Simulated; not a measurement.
**Levels of theory for Bi2S2O (P4/nmm)**

All numbers come from a PAW code. (Simulation; no magnetic order is allowed.)

Bi2S2O (P4/nmm) from a database structure, relaxed with r2SCAN+rVV10. The symmetry is P4/nmm (No. 129, tetragonal); conventional cell a = 3.949 Å, c = 13.908 Å, 21.68 Å³ an atom. Around Bi lie 6 S at 2.50–3.34 Å; around Bi lie 4 O at 2.34 Å and 4 S at 3.10 Å; around S lie 5 Bi at 2.82–3.34 Å; around S lie 5 Bi at 2.50–3.10 Å; around O lie 4 Bi at 2.34 Å.

```
Bi S O
1.0
     3.94851    0.00000    0.00000
     0.00000    3.94851    0.00000
     0.00000    0.00000   13.90833
Bi S O
4 4 2
Direct
  0.00000 0.50000 0.86696
  0.50000 0.00000 0.13304
  0.50000 0.00000 0.58981
  0.00000 0.50000 0.41019
  0.50000 0.00000 0.89293
  0.00000 0.50000 0.10707
  0.00000 0.50000 0.68702
  0.50000 0.00000 0.31298
  0.00000 0.00000 0.50000
  0.50000 0.50000 0.50000
```

Relaxed lattice by functional, symmetry kept:

| functional | k mesh | a (Å) | c (Å) | volume (Å³/atom) |
| --- | --- | --- | --- | --- |
| PBE-D3(BJ) | 6×6×2 | 3.950 | 13.859 | 21.63 |
| r2SCAN+rVV10 | 6×6×2 | 3.949 | 13.908 | 21.68 |
| PBE-D4 | 6×6×2 | 3.949 | 13.849 | 21.60 |

On this one geometry the levels give:

| level | k mesh | gap (eV) | kind | edges | least direct gap (eV) | rough cost |
| --- | --- | --- | --- | --- | --- | --- |
| LDA | 6×6×2 | 0.81 | indirect | Γ–X (0.94) → Γ–X (0.95) | 0.81 | 20 core-seconds |
| PBE+SOC | 6×6×2 | 0.39 | direct | Γ–X (0.94) | 0.39 | 5 core-minutes |
| r2SCAN | 6×6×2 | 1.10 | indirect | Γ–X (0.94) → Γ–X (0.95) | 1.10 | 40 core-seconds |
| r2SCANh | 4×4×2 | 1.47 | indirect | Γ–X (0.94) → Γ–X (0.95) | 1.47 | 15 core-minutes |
| HSE06 | 4×4×2 | 1.30 | direct | Γ–X (0.95) | 1.30 | 12 core-minutes |
| PBE0 | 4×4×2 | 1.89 | direct | Γ–X (0.94) | 1.89 | 12 core-minutes |

PBE+SOC: smearing of 0.02 eV; the others have fixed occupations.
Wave cutoffs: 420 eV, 500 eV (r2SCAN, r2SCANh).
Points off the special ones are mesh points or PBE's searched band edges, reused at the other levels. PBE's own run along the path (0.96 eV) came before the search for the edges and missed one, so it isn't listed.
Costs come from shared machines and give only the order. The runs had 4 threads of Arm Neoverse V1, with other jobs on the host.

HSE06 gives a direct gap of 1.30 eV at Γ–X (0.95 of the way from Γ).

Direct and least gap lie within 0.04 eV at some levels, so the kind of gap isn't settled.

r2SCAN (ground state on 6×6×2): The electronic dielectric tensor ε∞ is 15.71 along x and y, 8.51 along z. Born charges, averaged over directions: Bi +5.44 to +5.84, S -5.01 to -2.65, O -3.62 e. PBE (ground state on 6×6×2): The clamped-ion dielectric constant comes out as 18.1 along x and y, 9.5 along z. Born charges, averaged over directions: Bi +5.41 to +5.77, S -4.97 to -2.62, O -3.59 e. The program warns that the response isn't settled on this k mesh.

Only the levels marked +SOC include spin-orbit coupling.

The meshes of the hybrids are coarse, so their gaps aren't converged to the digits shown.
